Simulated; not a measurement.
Method: DFT PBE, scalar-relativistic, plane waves, PAW. Settings: cutoff 420 eV, Γ-centred meshes spaced at most about 0.3 Å⁻¹, and about 0.25 Å⁻¹ or finer for metals (2π included), Gaussian smearing. No spin polarisation.

Each guess is relaxed in cell and atoms at zero pressure, on a coarse mesh first where it starts far from rest and then on a converged one. The steps can't lower the symmetry of the start, but it can rise. Energies are static (0 K, no zero-point motion).

Two unrelaxed guesses for Hf₂SiBr:

A.

```cif
data_structure
_symmetry_space_group_name_H-M 'P6/mmm'
_symmetry_Int_Tables_number 191
_cell_length_a 3.9952
_cell_length_b 3.9952
_cell_length_c 7.2390
_cell_angle_alpha 90.000
_cell_angle_beta 90.000
_cell_angle_gamma 120.000
_cell_volume 100.07
loop_
_atom_site_label
_atom_site_type_symbol
_atom_site_symmetry_multiplicity
_atom_site_Wyckoff_symbol
_atom_site_fract_x
_atom_site_fract_y
_atom_site_fract_z
_atom_site_occupancy
Hf1 Hf 2 e 0.00000 0.00000 0.24592 1
Si1 Si 1 a 0.00000 0.00000 0.00000 1
Br1 Br 1 b 0.00000 0.00000 0.50000 1
```

B.

```cif
data_structure
_symmetry_space_group_name_H-M 'P4/mmm'
_symmetry_Int_Tables_number 123
_cell_length_a 3.9275
_cell_length_b 3.9275
_cell_length_c 5.5505
_cell_angle_alpha 90.000
_cell_angle_beta 90.000
_cell_angle_gamma 90.000
_cell_volume 85.62
loop_
_atom_site_label
_atom_site_type_symbol
_atom_site_symmetry_multiplicity
_atom_site_Wyckoff_symbol
_atom_site_fract_x
_atom_site_fract_y
_atom_site_fract_z
_atom_site_occupancy
Hf1 Hf 1 b 0.00000 0.00000 0.50000 1
Hf2 Hf 1 c 0.50000 0.50000 0.00000 1
Si1 Si 1 a 0.00000 0.00000 0.00000 1
Br1 Br 1 d 0.50000 0.50000 0.50000 1
```

Question: Which guess leads to the lower structure, and by how much?

Answer: B ends lower, by 0.41 eV/atom. A: P6/mmm at 25.0 Å³/atom → P6/mmm at 23.7 Å³/atom; B: P4/mmm at 21.4 Å³/atom → P4/mmm at 19.9 Å³/atom. Counting Hf or Si atoms around Br (for each partner element, those within 1.25 times its shortest distance or 1.15 times the sum of covalent radii, where it is the nearest in units of that sum or under 1.3), the end of A has Br 2 and the end of B has Br 6. End of A. Conventional cell: a = 3.225 Å, c = 10.508 Å. Hf is surrounded by 1 Br at 2.58 Å, 1 Si at 2.67 Å and 6 Hf at 3.23 Å; around Si lie 2 Hf at 2.67 Å and 6 Si at 3.23 Å; around Br lie 2 Hf at 2.58 Å and 6 Br at 3.23 Å. End of B. Conventional cell: a = 3.841 Å, c = 5.410 Å. Hf on its first site is surrounded by 2 Si at 2.70 Å and 4 Br at 2.72 Å; around Si lie 6 Hf at 2.70–2.72 Å; Br is surrounded by 6 Hf at 2.70–2.72 Å; 1 more site not described.

Ends held by symmetry can be saddle points. Spin–orbit coupling, which can matter for Hf, is left out. In P4/mmm, P6/mmm an odd number of electrons in the primitive cell allows no gap without spin; a larger cell or a magnetic state could open one. A magnetic state wasn't ruled out in cells without spin, among them P4/mmm, P6/mmm.
